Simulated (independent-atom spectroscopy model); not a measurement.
## X-ray reflectivity of Cr / TiO₂ / GaAs

Simulated: specular X-ray reflectivity by Parratt recursion with Névot-Croce roughness and Henke factors; no beam divergence or background; θ is the grazing angle of incidence, not 2θ. Photon energy 8047.8 eV; layers from the top.

```
layer  density (g/cm³)  thickness (nm)  roughness of its top (nm)
   Cr             6.19               3                       0.29
 TiO₂             3.79             8.6                       0.37
 GaAs             5.32       substrate                       0.45
```

```csv
θ (°),log₁₀ R
0.1,-0.03
0.15,-0.04
0.2,-0.07
0.25,-0.11
0.3,-0.31
0.35,-1.16
0.4,-1.13
0.45,-1.27
0.5,-1.49
0.55,-1.74
0.6,-1.95
0.65,-2.07
0.7,-2.11
0.75,-2.16
0.8,-2.26
0.85,-2.40
0.9,-2.58
0.95,-2.78
1,-2.95
1.05,-3.05
1.1,-3.10
1.15,-3.18
1.2,-3.30
1.25,-3.49
1.3,-3.74
1.35,-3.99
1.4,-4.13
1.45,-4.13
1.5,-4.11
1.55,-4.16
1.6,-4.27
1.65,-4.41
1.7,-4.48
1.75,-4.44
1.8,-4.35
1.85,-4.29
1.9,-4.28
1.95,-4.32
2,-4.40
2.05,-4.48
2.1,-4.52
2.15,-4.54
2.2,-4.54
2.25,-4.56
2.3,-4.60
2.35,-4.69
2.4,-4.80
2.45,-4.92
2.5,-5.02
2.55,-5.09
2.6,-5.14
2.65,-5.20
2.7,-5.29
2.75,-5.42
2.8,-5.56
2.85,-5.70
2.9,-5.77
2.95,-5.79
3,-5.79
3.05,-5.81
```

The reflectivity stays below one half from 0.3° on. Away from its ends the grid shows 2 minima deeper than 0.02 in log₁₀ R, and log₁₀ R is -5.8 at 3.05°.
